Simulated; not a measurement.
Task: HgPd (L1₀ or tetragonal B2, P4/mmm) is relaxed with PBE (plane waves, PAW). What lattice parameters of the conventional cell result?

Result: a = 3.073 Å, c = 3.810 Å.

The workflow started from an entry of the Crystallography Open Database (COD). Whether it is the stable phase at ambient conditions was not checked. Symmetry was held in the PBE relaxation; its stability against distortions is not shown here. The run is not spin-polarised. Axis ratios of metals converge slowly with the k-mesh, so a and c are less sure than the volume. Spin–orbit coupling is left out wherever it is not named.

Potentials: the later of the program's two PAW sets.
